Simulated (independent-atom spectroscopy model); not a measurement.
Calculated thin-foil intensities (RBEB ionisation, xraylib yields and rates) for an ideal detector. Only a fixed set of main lines is modelled (Kα, Kβ; from Sc Lℓ, Lη, Lα, Lβ1-4,6,15, Lγ1-3; from Gd Mα and Mβ, which are rough), and Siegbahn partners within 80 eV are merged at their weighted mean. Lines under 0.5 % are left out. Conditions: 300 keV beam, spectrum up to 10 keV.

Problem. Every element of the compound shows at least one peak. Which elements are present, and in what ratio?

```
energy (keV)  relative intensity
       0.677               100.0
       1.645                55.5
       1.699                16.4
       4.453                0.61
       5.031                15.5
       5.489                 6.9
       5.497                 1.0
       5.593                 1.6
       5.851                 2.5
       6.327                 1.2
       6.610                0.62
       6.960                 1.5
       7.893                32.3
       8.905                 2.7
       9.023                13.9
       9.163                 3.4
       9.346                 5.6
```

In this model the signal per atom, relative to the largest, is 0.327 for the peak at 0.677, 1.00 for the peak at 1.645, 0.560 for the peak at 5.031.

Solution. PrHf₂F₁₁. Assignments: 0.677 F Kα1,2, 1.645 Hf Mα1,2, 1.699 Hf Mβ, 4.453 Pr Lℓ, 5.031 Pr Lα1,2, 5.489 Pr Lβ1, 5.497 Pr Lβ4, 5.593 Pr Lβ3, 5.851 Pr Lβ2,15, 6.327 Pr Lγ1, 6.610 Pr Lγ2,3, 6.960 Hf Lℓ, 7.893 Hf Lα1,2, 8.905 Hf Lβ4, 9.023 Hf Lβ1, 9.163 Hf Lβ3, 9.346 Hf Lβ2,15. Intensity over signal per atom gives F 100.0/0.327 ≈ 310, Hf 55.5/1.00 ≈ 56, Pr 15.5/0.560 ≈ 28, in the ratio 11 : 2 : 1.
